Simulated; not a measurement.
NbRu:
```
CELL_PARAMETERS angstrom
      3.05795     0.00000     0.00000
      0.00000     3.05795     0.00000
      0.00000     0.00000     3.41789
ATOMIC_POSITIONS crystal
  Nb 0.00000 0.00000 0.00000
  Ru 0.50000 0.50000 0.50000
```

This is the PBE-relaxed structure.

### Question
All from DFT-PBE with PAW potentials, unless another level is named. Give the formation energy from the elements (no fitted shifts).

### Answer
-0.19 eV/atom.

### Question
What about the density of states at the Fermi level?

### Answer
1.3 states/eV per atom (mean over ±0.08 eV).

### Question
Predict the gap with spin–orbit coupling.

### Answer
none (metallic).

Space group P4/mmm (L1₀ or tetragonal B2). The workflow started from a Materials Project entry (that database holds measured and hypothetical structures alike); the Crystallography Open Database files this formula in space group No. 123, but the cells were not matched. Its standing as an ambient phase is unchecked. The PBE relaxation kept the symmetry of its start; of distortions, only those at the zone centre were tested. The run is not spin-polarised. The references are the lowest solids computed at this level, not always the standard phases. Spin–orbit coupling is left out wherever it is not named.

Potentials: the later of the program's two PAW sets.
